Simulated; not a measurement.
A geometry of TaRu away from equilibrium: step 4 of the relaxation of a relaxed TaRu cell, doubled along one cell vector, shaken by Gaussian noise of σ = 0.08 Å a coordinate. Level of theory: PBE (plane waves to 420 eV, PAW, scalar-relativistic). Γ-centred k-mesh 9×9×6 on the run's cell (coarser than for final values), Fermi–Dirac smearing 0.05 eV. The plane waves were selected for a different cell earlier on the path.

```
TaRu
1.0
    3.47788    -0.00310     0.00035
   -0.00310     3.49672    -0.01399
    0.00055    -0.02190     5.54603
Ru Ta
2 2
Direct
  0.48270   0.55055   0.32664
  0.51479   0.44703   0.84252
  0.99635   0.03378   0.15481
  0.00008   0.96924   0.68646
```

Problem. What forces act on the atoms (eV/Å)?

Solution. 
```
atom     Fx     Fy     Fz
----  -----  -----  -----
Ru1    0.30  -0.51   1.50
Ru2   -0.36   0.90   0.44
Ta3   -0.09  -0.17   1.24
Ta4    0.15  -0.22  -3.18
```

The path ends in P4/mmm (No. 123). No spin polarisation in the result.

The first start was generated by a random draw of sites in a space group. A measured structure of TaRu has the same space group, P4/mmm (No. 123); the sites were not compared with it.
